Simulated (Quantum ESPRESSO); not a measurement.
```xyz
12
Lattice="5.0407 0.0000 0.0000 0.0000 6.9808 0.0000 0.0000 0.0000 5.0232" Properties=species:S:1:pos:R:3 pbc="T T T"
Si     0.2296     4.3618     5.0212
Si     4.8111     2.6190     2.5096
Si     2.2908     0.8714     2.5096
Si     2.7500     6.1094     5.0212
O      3.3086     2.0973     2.2496
O      1.7321     4.8835     4.7611
O      4.2525     5.5877     4.7611
O      0.7882     1.3931     2.2496
O      2.5995     6.6195     1.5198
O      2.4412     0.3613     4.0314
O      4.9616     3.1291     4.0314
O      0.0791     3.8516     1.5198
```
The geometry is a computed Materials Project entry, not a measured one. It is SiO2 in Pna2₁; whether this form has been observed was not checked. Stability against distortions was not tested. Forces on the atoms reach 0.12 eV/Å at this level.

A lattice sum over point charges, one formal value an element (Si +4, O -2), with no Sternheimer factor, costs far less than a self-consistent run. Taken along the main axis of each site's self-consistent tensor, it gives:

```csv
site,"V along that axis, point charges (a.u.)"
"Si (atoms 1, 2, 3, 4)",0.006
"O1 (atoms 5, 6, 7, 8)",0.418
"O2 (atoms 9, 10, 11, 12)",0.432
```

**Question.** How do the values of a PBE PAW density (pw.x of a modified build of Quantum ESPRESSO, JTH datasets) with the all-electron reconstruction of Petrilli and co-workers compare?

**Answer.** 
```json
[
 {"site": "Si", "Vzz, PAW (a.u.)": "-0.031", "PAW over point charges": "-5.2"},
 {"site": "O1", "Vzz, PAW (a.u.)": "0.919", "PAW over point charges": "2.2"},
 {"site": "O2", "Vzz, PAW (a.u.)": "0.936", "PAW over point charges": "2.2"}
]
```
Along that axis the sign differs on Si.  Cores are frozen. Against all-electron runs on small test molecules, this scheme's |Vzz| missed by −6 % on Si, −2 to +6 % on O.
